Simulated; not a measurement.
Computed properties of CoO

CoO:
```cif
data_Co2O2
_chemical_formula_sum 'Co2 O2'
_space_group_name_H-M_alt 'P 1'
_space_group_IT_number 1
_cell_length_a 3.16073
_cell_length_b 3.16073
_cell_length_c 4.22654
_cell_angle_alpha 90.000
_cell_angle_beta 90.000
_cell_angle_gamma 90.000
loop_
_space_group_symop_operation_xyz
  'x, y, z'
loop_
_atom_site_label
_atom_site_type_symbol
_atom_site_fract_x
_atom_site_fract_y
_atom_site_fract_z
_atom_site_occupancy
Co1 Co 0.00000 0.00000 0.00000 1
O1 O 0.50000 0.00000 0.25000 1
Co2 Co 0.50000 0.50000 0.50000 1
O2 O 0.00000 0.50000 0.75000 1
```
The run is spin-polarised; directions of the spins, atom by atom: ↑ 0 ↓ 0.

Space group I-4m2 (No. 119); conventional cell a = b = 3.161 Å, c = 4.227 Å, α = β = γ = 90.00°.

Method: DFT-PBEsol with PAW potentials. Geometry: relaxed at this level of theory. Other levels are named where they apply.

### Cell and energy

```yaml
volume_per_atom: 10.56 Å³
density: 5.89 g/cm³
Formation energy from the elements (no fitted shifts): -0.64 eV/atom
```

### Electronic structure

```yaml
electronic_character: metallic (no gap)
Density of states at the Fermi level: 0.65 states/eV per atom (mean over ±0.08 eV)
```

### Magnetism

```yaml
magnetic_order: antiferromagnetic
net_moment: 0.00 μB per atom
```

### Mechanics

```yaml
Bulk modulus (Birch–Murnaghan fit): 151 GPa
Pressure derivative B′: 3.8
```

The start of the workflow was typed in or built on a structure type; neither database checked (COD, Materials Project) lists it. It is not the phase usual at ambient conditions (space group No. 225). The PBEsol relaxation kept the symmetry of its start, as lowered by the spin order; its stability against distortions is not shown here. Spin order of the final state: antiferromagnetic, chosen from 5 collinear starts compared on coarse meshes (ties went to the first, and starts can fall back to one state), not a proven ground state. No Hubbard U is applied. The compound may be a true metal, but semilocal functionals without U, or a wrong spin order, can also close a gap. Point labels and valley counts follow the cell and symmetry of the run, lower than the named group. The references are the lowest solids computed at this level, not always the standard phases (solids in place of the gases).

Potentials: the earlier of the program's two PAW sets. The files were generated under PBE; for other functionals the program regenerates the frozen cores, and for LDA and PBEsol the local potential too.
